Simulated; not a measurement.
An unnamed-code run. Input:

Unnamed-code input:
```yaml
crystal:
  lattice:
    - [3.7535275946, 0.0, 0.0]
    - [0.0, 3.7535275946, 0.0]
    - [0.0, 0.0, 5.3126461892]
  atoms:
    - { symbol: Mg, position: [0.5, 0.5, 0.5] }
    - { symbol: Cd, position: [0.0, 0.0, 0.0] }
    - { symbol: S, position: [0.0, 0.0, 0.5] }
    - { symbol: S, position: [0.5, 0.5, 0.0] }
kpoints:
  mp_grid: { grid: [11, 11, 8] }
  band_path:
    path:
      - [[0.0, 0.0, 0.0], [0.0, 0.5, 0.0], [0.5, 0.5, 0.0], [0.0, 0.0, 0.0], [0.0, 0.0, 0.5], [0.0, 0.5, 0.5], [0.5, 0.5, 0.5], [0.0, 0.0, 0.5]]  # Γ-X-M-Γ-Z-R-A-Z
      - [[0.0, 0.5, 0.0], [0.0, 0.5, 0.5]]  # X-R
      - [[0.5, 0.5, 0.0], [0.5, 0.5, 0.5]]  # M-A
    npoints: 12
basis: { xc_grid: 2 }
hamiltonian:
  xc: pbesol
  pseudopotentials: { kind: paw }
scf:
  n_extra_bands: 8
  convergence: { dr2_threshold: 0.0000000001 }
  occupations: { method: gaussian, width: 0.05 }
checkpoint: { write: metal.run }
output:
  forces: true
  stress: true
  eigenvalues: true
  cutoff_correction: 700 eV
  dos:
    e_range: [-15.0, 12.0]
    de: 0.05
    nscf_kmesh: { grid: [17, 17, 12] }
    projected: { site_lists: { cell: [Cd, Mg, S] } }
```

Output (shortened):

```
Pseudopotentials: kind: paw
Pseudopotential: Mg, paw, valence charge 10
Pseudopotential: Cd, paw, valence charge 20
Pseudopotential: S, paw, valence charge 6
Functional definition: PBEsol
Crystal: 4 atoms, lattice volume = 74.850 Å³
Basis set: ecut = 420 eV, 1465 PW (Γ), exchange–correlation on 54×54×72 points (8 copies of the dense FFT grid, shifted against one another)
Bands: 29, of which v1, the nominal top of the filled ones, is band 21 counted from 1 (20 counted from 0)
Symmetry: 16 space group operations
Space group: P4/mmm (ITA 123), of the structure as read, at distance tolerance 4.2e-5 Å
k-points: 105 of 968
PAW frozen core: Mg, regenerated for the run's functional, and the local potential with it
PAW frozen core: Cd, regenerated for the run's functional, and the local potential with it
PAW frozen core: S, regenerated for the run's functional, and the local potential with it
Initial wavefunctions: pseudopotential atomic-orbital guess
Eigensolver: davidson
Functional: x = pbesol(κ = 0.804, μ = 0.12345679012345678), c = pbesol(β = 0.046)
SCF iter   1: F=—  HF=-11869.895817 eV  |F-HF|=—  |Δ(HF+E_count)|=         —  Δρ=5.06e-3  dr2=2.41e-2  ethr=1.77e-3  ⟨swp⟩=6.0  Hψ=12990  notcnv=0  defer=23
all-band conjugate gradients solve this SCF's bands
preconditioner: auto → Resta (q_TF=auto, 2.478 Å⁻¹)
SCF iter   2: F=—  HF=-11869.890003 eV  |F-HF|=—  |Δ(HF+E_count)|=   5.81e-3  Δρ=1.98e-3  dr2=4.38e-3  ethr=5.73e-5  ⟨swp⟩=2.6  Hψ=5316  notcnv=0  defer=120
SCF iter   3: F=—  HF=-11869.888936 eV  |F-HF|=—  |Δ(HF+E_count)|=   1.07e-3  Δρ=5.12e-4  dr2=2.32e-4  ethr=1.04e-5  ⟨swp⟩=2.0  Hψ=3934  notcnv=0  defer=120
SCF iter   4: F=—  HF=-11869.888926 eV  |F-HF|=—  |Δ(HF+E_count)|=   9.89e-6  Δρ=1.89e-4  dr2=2.69e-5  ethr=5.51e-7  ⟨swp⟩=2.4  Hψ=3797  notcnv=0  defer=120
SCF iter   5: F=—  HF=-11869.889057 eV  |F-HF|=—  |Δ(HF+E_count)|=   1.31e-4  Δρ=3.02e-5  dr2=5.06e-7  ethr=6.41e-8  ⟨swp⟩=2.7  Hψ=4561  notcnv=0  defer=120
SCF iter   6: F=—  HF=-11869.889059 eV  |F-HF|=—  |Δ(HF+E_count)|=   1.15e-6  Δρ=6.03e-6  dr2=3.59e-8  ethr=1.20e-9  ⟨swp⟩=2.0  Hψ=4037  notcnv=0  defer=120
SCF iter   7: F=—  HF=-11869.889059 eV  |F-HF|=—  |Δ(HF+E_count)|=   6.40e-9  Δρ=1.88e-6  dr2=2.75e-9  ethr=8.56e-11  ⟨swp⟩=2.0  Hψ=3606  notcnv=0  defer=120
SCF iter   8: F=-11869.889059 eV  HF=-11869.889059 eV  |F-HF|=2.91e-11  |Δ(HF+E_count)|=  7.93e-10  Δρ=3.35e-7  dr2=8.82e-11  ethr=1.00e-12  ⟨swp⟩=7.3  Hψ=15104  notcnv=0
SCF 1 converged in 8 iterations: F = -11869.889059 eV  dr2 = 8.82e-11
NSCF: frozen V_eff on 111 k-points
NSCF: frozen V_eff on 315 k-points
SCF converged after 8 iterations
Free energy (F): -11869.889059 eV
Harris-Foulkes:  -11869.889059 eV  (|F-HF|=2.91e-11)
Internal energy: -11869.889058 eV  (E = F + TS)
E sigma→0 (E₀):  -11869.889059 eV
Entropy (-TS):    0.000000 eV ( 0.000 meV/atom)
Estimated correction to a cutoff of 700 eV: -0.002717 eV
Fermi energy:    8.889468 eV
--- Per-component energies (eV) ---
  E_band       = -772.900134
  E_kinetic    = 796.681916
  E_local      = -5383.602398  (includes V_loc(G=0)·N_el)
  E_nonlocal   = 190.634462
  E_hartree    = 2318.530623
  E_xc         = -397.908968
  E_vxc        = -435.043097  (∫ρ·V_xc dr)
  E_paw        = -5464.806761  (= ΣΔE_a)
  E_vpaw       = -578.632146  (= ΣTr[D̂ρ^β])
  E_aug_tail   = 0.000011  (compensation charges beyond the density's cutoff)
  E_ewald      = -3929.942664
  E_core_change = 0.524721  (= ΣΔE_core)
  E_smearing   =  0.000000  (= −TS)
  E_closure    =  0.000000  (closes the sum)
  Σ components = -11869.889059   (vs F -11869.889059, Δ=0.00e0)
  [band-id]    e_kinetic+e_local+e_nonlocal+2·e_hartree+e_vxc+e_vpaw+e_augmentation_tail = -772.900006   (vs E_band -772.900134, Δ=1.28e-4)
--- Forces (eV/Å), atoms counted from 1 ---
  atom   1  Mg     0.00000000     0.00000000     0.00000000
  atom   2  Cd     0.00000000     0.00000000     0.00000000
  atom   3  S      0.00000000     0.00000000     0.00000000
  atom   4  S      0.00000000     0.00000000     0.00000000
  max |Σ_I F_I| component: 0.0 eV/Å
--- Stress (GPa, compression-positive) ---
       -0.015647       0.000000       0.000000
        0.000000      -0.015647       0.000000
        0.000000       0.000000       0.003794
  P = ⅓ Tr σ = -0.0092 GPa (-0.092 kbar)
  The stress holds the Pulay correction. Without it, at fixed plane waves, as pw.x and ABINIT print it: P = -0.0274 GPa
  The stress includes an estimate of the error left by incomplete SCF convergence (largest component  0.0000 GPa; it does not cover the PAW one-centre terms).
--- Band table (eV; the first three rows and the last of 105) ---
  k-point 0: bands = ["-92.8805", "-66.3713", "-53.9890", "-53.9876", "-53.9876", "-33.3129", "-33.3114", "-33.3114", "-4.5220", "-3.2561", "0.7954", "0.9751", "1.0837", "1.0837", "1.5682", "3.9620", "6.3348", "6.3348", "7.9252", "7.9273", "7.9273", "9.3432", "11.0090", "13.2279", "16.7922", "16.7922", "17.1415", "18.9701", "19.1870"]
  k-point 1: bands = ["-92.8805", "-66.3713", "-53.9890", "-53.9876", "-53.9876", "-33.3130", "-33.3114", "-33.3114", "-4.4734", "-3.2911", "0.7957", "0.9751", "1.0793", "1.0793", "1.3936", "4.1756", "6.3888", "6.3888", "7.5868", "7.8662", "7.8662", "9.6450", "11.3494", "13.2723", "16.8082", "16.8540", "16.8540", "18.1720", "18.8488"]
  k-point 2: bands = ["-92.8805", "-66.3713", "-53.9890", "-53.9876", "-53.9876", "-33.3130", "-33.3114", "-33.3114", "-4.3366", "-3.3962", "0.7965", "0.9753", "1.0528", "1.0690", "1.0690", "4.6414", "6.5409", "6.5409", "6.9641", "7.6969", "7.6969", "10.3207", "12.1462", "13.3944", "16.2011", "16.5930", "17.0468", "17.0468", "17.9255"]
  k-point 104: bands = ["-92.8805", "-66.3711", "-53.9889", "-53.9889", "-53.9888", "-33.3137", "-33.3136", "-33.3127", "-3.3823", "-2.8333", "0.7032", "0.8941", "0.8994", "1.2519", "1.8400", "4.5593", "4.8059", "5.1407", "5.3182", "5.9051", "6.0021", "12.4314", "13.0399", "15.2078", "15.2906", "15.5892", "16.2391", "16.5476", "16.7655"]
  band table: 29 of 29 bands, residual norms ≤ 1.0e-3 eV
```

Cost: very roughly 26 core-seconds on shared cores.

The workflow started from a Materials Project entry (that database holds measured and hypothetical structures alike); the Crystallography Open Database copy checked does not list it. With Mg and Cd taken as one species the cell has the higher symmetry Fm-3m, so it may be an ordered model of a mixed-site phase. Whether it is the stable phase at ambient conditions was not checked. The cell was relaxed with PBEsol under the symmetry of its start; of distortions, only those at the zone centre were tested. Scalar-relativistic: spin–orbit coupling is off unless named, which matters more the heavier the elements.

Potentials: the later of the program's two PAW sets.

The unnamed code is a plane-wave DFT program.
